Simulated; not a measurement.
Input:

Input:
```yaml
crystal:
  lattice:
    - [0.0, 3.0394601025, 3.0394601025]
    - [3.0394601025, 0.0, 3.0394601025]
    - [3.0394601025, 3.0394601025, 0.0]
  atoms:
    - { symbol: Cu, position: [0.0, 0.0, 0.0] }
    - { symbol: I, position: [0.25, 0.25, 0.25] }
kpoints:
  mp_grid: { grid: [8, 8, 8] }
  band_path:
    path:
      - [[0.0, 0.0, 0.0], [0.5, 0.0, 0.5], [0.625, 0.25, 0.625]]  # Γ-X-U
      - [[0.375, 0.375, 0.75], [0.0, 0.0, 0.0], [0.5, 0.5, 0.5], [0.5, 0.25, 0.75], [0.5, 0.0, 0.5]]  # K-Γ-L-W-X
      - [VBM, CBM]
    npoints: 18
basis: { xc_grid: 2 }
hamiltonian:
  xc: pbe
  pseudopotentials: { kind: paw }
scf:
  n_extra_bands: 8
  convergence: { dr2_threshold: 0.0000000001 }
  occupations: { method: fixed }
checkpoint: { write: static.run }
output:
  forces: true
  stress: true
  eigenvalues: true
  cutoff_correction: 700 eV
  dos:
    e_range: [-15.0, 12.0]
    de: 0.05
    nscf_kmesh: { grid: [12, 12, 12] }
    projected: { site_lists: { cell: [Cu, I] } }
```

Output (shortened):

```
Pseudopotential: Cu, paw, valence charge 19
Pseudopotential: I, paw, valence charge 17
Functional definition: PBE
Crystal: 2 atoms, lattice volume = 56.159 Å³
Basis set: ecut = 420 eV, 1067 PW (Γ), exchange–correlation on 60×60×60 points (8 copies of the dense FFT grid, shifted against one another)
Bands: 26, of which v1, the nominal top of the filled ones, is band 18 counted from 1 (17 counted from 0)
Symmetry: 24 space group operations
Space group: F-43m (ITA 216), of the structure as read, at distance tolerance 3.8e-5 Å
k-points: 29 of 512 (time reversal used)
SCF iter   1: F=—  HF=-14138.366455 eV  |F-HF|=—  |Δ(HF+E_count)|=         —  Δρ=1.26e-3  dr2=7.47e-4  ethr=1.77e-3  ⟨swp⟩=4.9  Hψ=2931  notcnv=0  defer=170
preconditioner: auto → none
SCF iter   2: F=—  HF=-14138.366622 eV  |F-HF|=—  |Δ(HF+E_count)|=   1.67e-4  Δρ=2.19e-3  dr2=1.67e-3  ethr=2.08e-6  ⟨swp⟩=2.9  Hψ=1658  notcnv=0  defer=169
SCF iter   3: F=—  HF=-14138.366257 eV  |F-HF|=—  |Δ(HF+E_count)|=   3.66e-4  Δρ=2.13e-4  dr2=2.03e-5  ethr=2.08e-6  ⟨swp⟩=2.1  Hψ=1147  notcnv=0  defer=169
SCF iter   4: F=—  HF=-14138.366295 eV  |F-HF|=—  |Δ(HF+E_count)|=   3.80e-5  Δρ=6.47e-5  dr2=1.42e-6  ethr=5.63e-8  ⟨swp⟩=2.0  Hψ=969  notcnv=0  defer=168
SCF iter   5: F=—  HF=-14138.366305 eV  |F-HF|=—  |Δ(HF+E_count)|=   1.08e-5  Δρ=2.09e-5  dr2=2.35e-7  ethr=3.95e-9  ⟨swp⟩=2.1  Hψ=951  notcnv=0  defer=158
SCF iter   6: F=—  HF=-14138.366306 eV  |F-HF|=—  |Δ(HF+E_count)|=   5.39e-7  Δρ=5.05e-6  dr2=8.97e-9  ethr=6.54e-10  ⟨swp⟩=2.0  Hψ=923  notcnv=0  defer=160
SCF iter   7: F=—  HF=-14138.366306 eV  |F-HF|=—  |Δ(HF+E_count)|=   1.25e-8  Δρ=1.51e-6  dr2=7.46e-10  ethr=2.49e-11  ⟨swp⟩=2.0  Hψ=909  notcnv=0  defer=160
SCF iter   8: F=-14138.366306 eV  HF=-14138.366306 eV  |F-HF|=4.18e-11  |Δ(HF+E_count)|=  5.91e-10  Δρ=3.66e-7  dr2=4.27e-11  ethr=1.00e-12  ⟨swp⟩=11.6  Hψ=4800  notcnv=0
SCF 1 converged in 8 iterations: F = -14138.366306 eV  dr2 = 4.27e-11
NSCF: frozen V_eff on 16 k-points
NSCF: frozen V_eff on 14 k-points
NSCF: frozen V_eff on 2 k-points
NSCF: frozen V_eff on 2 k-points
NSCF: frozen V_eff on 2 k-points
NSCF: frozen V_eff on 2 k-points
NSCF: frozen V_eff on 2 k-points
NSCF: frozen V_eff on 129 k-points
NSCF: frozen V_eff on 72 k-points
SCF converged after 8 iterations
Free energy (F): -14138.366306 eV
Harris-Foulkes:  -14138.366306 eV  (|F-HF|=4.18e-11)
Internal energy: -14138.366306 eV  (E = F + TS)
E sigma→0 (E₀):  -14138.366306 eV
Estimated correction to a cutoff of 700 eV: -0.005033 eV
Fermi energy:    8.042334 eV
--- Per-component energies (eV) ---
  E_band       = -870.603904
  E_kinetic    = 489.307205
  E_local      = -7641.247817  (includes V_loc(G=0)·N_el)
  E_nonlocal   = 313.761114
  E_hartree    = 3550.698159
  E_xc         = -215.158034
  E_vxc        = -240.933252  (∫ρ·V_xc dr)
  E_paw        = -6492.475081  (= ΣΔE_a)
  E_vpaw       = -892.887118  (= ΣTr[D̂ρ^β])
  E_aug_tail   = 0.000263  (compensation charges beyond the density's cutoff)
  E_ewald      = -4143.252115
  E_smearing   =  0.000000  (= −TS)
  E_closure    =  0.000000  (closes the sum)
  Σ components = -14138.366306   (vs F -14138.366306, Δ=0.00e0)
  [band-id]    e_kinetic+e_local+e_nonlocal+2·e_hartree+e_vxc+e_vpaw+e_augmentation_tail = -870.603287   (vs E_band -870.603904, Δ=6.18e-4)
--- Forces (eV/Å), atoms counted from 1 ---
  atom   1  Cu     0.00000000     0.00000000     0.00000000
  atom   2  I      0.00000000     0.00000000     0.00000000
  max |Σ_I F_I| component: 1.16e-17 eV/Å
--- Stress (GPa, compression-positive) ---
        0.001319       0.000000       0.000000
        0.000000       0.001319       0.000000
        0.000000       0.000000       0.001319
  P = ⅓ Tr σ = 0.0013 GPa (0.013 kbar)
--- Band table (eV; the first three rows and the last of 29) ---
  k-point 0: bands = ["-103.4085", "-60.8226", "-60.8226", "-60.8226", "-37.6843", "-37.6843", "-37.6843", "-37.6797", "-37.6797", "-5.9464", "4.4256", "4.4256", "4.4256", "6.2256", "6.2256", "8.0423", "8.0423", "8.0423", "9.1434", "12.9265", "12.9265", …
  k-point 1: bands = ["-103.4085", "-60.8227", "-60.8227", "-60.8227", "-37.6843", "-37.6842", "-37.6842", "-37.6797", "-37.6797", "-5.8753", "4.1281", "4.4308", "4.4308", "6.2196", "6.2196", "7.4322", "7.9289", "7.9289", "9.8341", "12.8276", "13.1421", …
  k-point 2: bands = ["-103.4085", "-60.8227", "-60.8227", "-60.8227", "-37.6842", "-37.6841", "-37.6841", "-37.6796", "-37.6796", "-5.6933", "3.4280", "4.4402", "4.4402", "6.2168", "6.2168", "6.7928", "7.6786", "7.6786", "10.2830", "13.4771", "13.4771", …
  k-point 28: bands = ["-103.4085", "-60.8227", "-60.8227", "-60.8227", "-37.6842", "-37.6841", "-37.6837", "-37.6797", "-37.6795", "-5.2185", "2.9577", "3.5445", "4.2179", "6.1641", "6.1796", "6.3075", "6.4727", "6.8103", "12.4984", "12.6967", "14.0457", …
```

Cost: very roughly 29 core-seconds on shared cores.

Symmetry was held in the PBE relaxation; phonons on a q-mesh show no instability. The run is not spin-polarised. Scalar-relativistic: spin–orbit coupling is off unless named, which matters more the heavier the elements.

Potentials: the later of the program's two PAW sets.

The program is a plane-wave DFT code.
